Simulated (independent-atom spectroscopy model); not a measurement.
Calculated thin-foil intensities (RBEB ionisation, xraylib yields and rates) for an ideal detector. Only a fixed set of main lines is modelled (Kα, Kβ; from Sc Lℓ, Lη, Lα, Lβ1-4,6,15, Lγ1-3; from Gd Mα and Mβ, which are rough), and Siegbahn partners within 80 eV are merged at their weighted mean. Lines under 0.5 % are left out. Conditions: 200 keV beam, spectrum up to 20 keV.

**Question.** Which composition gives this spectrum?

```csv
energy (keV),relative intensity
1.740,100.0
1.836,2.8
4.121,2.1
4.529,0.66
4.649,54.2
5.042,24.1
5.062,3.7
5.143,5.7
5.384,8.9
5.792,4.0
6.069,2.2
```

In this model the signal per atom, relative to the largest, is 0.922 for the peak at 1.740, 1.00 for the peak at 4.649.

A. LaSi
B. LaSi₂
C. La₂Si₃
D. La₅Si₃

**Answer.** B. Assignments: 1.740 Si Kα1,2, 1.836 Si Kβ1,3, 4.121 La Lℓ, 4.529 La Lη, 4.649 La Lα1,2, 5.042 La Lβ1, 5.062 La Lβ4, 5.143 La Lβ3, 5.384 La Lβ2,15, 5.792 La Lγ1, 6.069 La Lγ2,3. Intensity over signal per atom gives Si 100.0/0.922 ≈ 110, La 54.2/1.00 ≈ 54, in the ratio 2 : 1.
